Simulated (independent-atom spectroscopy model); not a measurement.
Calculated: refractive index n = 1 − δ + i β from Henke atomic scattering factors, independent atoms; the tables cover 30 eV to 30 keV.

The intended calculation: ThZr₃, density 8.193 g/cm³, photon energy 1740 eV.

Q: This was typed. What does the program do?

```yaml
formula: ThZr3
density: -8.193   # g/cm3
photon_energy: 1740   # eV
```

A: It refuses the input: density must be positive. The density has a minus sign. The sound input gives δ = 3.578e-04 and β = 8.298e-05.
